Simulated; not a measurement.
# PaGa in the NaTl-type structure

The computed numbers are results of PBEsol, scalar-relativistic (collinear spin) in a plane-wave PAW code at 420 eV, Γ-centred 8×8×8 mesh, 0.05 eV Gaussian smearing; PAW files: the program's generated set soft_2.

```cif
data_structure
_symmetry_space_group_name_H-M 'Fd-3m:1'
_symmetry_Int_Tables_number 227
_cell_length_a 6.9006
_cell_length_b 6.9006
_cell_length_c 6.9006
_cell_angle_alpha 90.000
_cell_angle_beta 90.000
_cell_angle_gamma 90.000
_cell_volume 328.59
loop_
_atom_site_label
_atom_site_type_symbol
_atom_site_symmetry_multiplicity
_atom_site_Wyckoff_symbol
_atom_site_fract_x
_atom_site_fract_y
_atom_site_fract_z
_atom_site_occupancy
Pa1 Pa 8 a 0.25000 0.25000 0.25000 1
Ga1 Ga 8 b 0.00000 0.00000 0.50000 1
```

The cell came from substitution into a structure type; no database entry of this phase was matched, which doesn't show that none exists.

Magnetic state: non-magnetic, site spin moments none.

The cell above was scaled in volume, its shape and atoms being fixed by the lattice's symmetry. Energies are counted from the cell above.

Cell and atoms are those of this level's equilibrium.

| V (Å³/atom) | ΔE (meV/atom) | P (GPa) |
| --- | --- | --- |
| 19.72 | 11.3 | 4.4 |
| 20.13 | 2.9 | 2.2 |
| 20.54 | 0.0 | 0.1 |
| 20.95 | 2.1 | -1.7 |
| 21.36 | 8.8 | -3.4 |

Question: What do the points give for the equilibrium volume, the bulk modulus and its pressure derivative (third-order Birch–Murnaghan)?

Answer: V0 = 20.57 Å³/atom, B0 = 97 GPa, B0′ isn't fixed: the energies give 3.1, and a fit of the pressures differs by over 0.35.

B0·V0 = 97.5 GPa × 20.57 Å³ = 12.51 eV/atom sets the scale: near the minimum ΔE ≈ ½ B0 V0 x², with x = V/V0 − 1, and a pressure of 1.0 GPa squeezes the volume by about 1 %. At the ends of the curve: x = −4.1 % predicts 10.7 meV/atom and the run gives 11.3; x = +3.9 % predicts 9.3 meV/atom and the run gives 8.8. The curve is steeper than the parabola on the compressed side and flatter on the expanded side: the bulk modulus rises with pressure.

Scalar-relativistic only: spin–orbit splittings of the heavy atoms' levels are missing. The starting moments died out; a magnetic state reached from other starts isn't excluded. The run is a metal.

Timing: 5 of the runs behind this (inputs of 4 atoms) needed 7 to 19 s of wall time each (median 7.1 s), on 4 threads (processor not recorded). The program was a development build.
